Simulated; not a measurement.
LiGaO$_{2}$ in space group R-3m (No. 166; Ga on 3a, Li on 3b, O on 6c), PBE in a plane-wave PAW code, all energies at zero smearing, with the estimated change up to a 700 eV cutoff added, with one set of potentials and settings (totals compare only within such a set). Cell of 4 atoms (1 Ga, 1 Li, 2 O): -5125.445 eV.

| element | reference phase | E (eV/atom) |
|---|---|---|
| Ga | Cmce, 4 atoms in the cell | -3783.0209 |
| Li | Fm-3m, 1 atoms in the cell | -204.6902 |
| O | C2/m, 4 atoms in the cell, spin-polarised | -565.0000 |

Formation energy per atom, worked out: (-5125.445 − 1×(-3783.0209) − 1×(-204.6902) − 2×(-565.0000))/4 = -1.933 eV/atom (-187 kJ per mol of atoms), at 0 K, without zero-point energy or fitted corrections.

A made-up cell: these elements were put on the sites of a structure type; the Crystallography Open Database copy checked does not list it. COD files the formula under space group No. 33, so this cell is another polymorph or a model. Whether it is the stable phase at ambient conditions was not checked. Symmetry was held in the PBE relaxation; whether a distortion lowers the energy is not shown. The references are the lowest solids computed at this level, not always the standard phases (solids in place of the gases).

Potentials: the later of the program's two PAW sets.
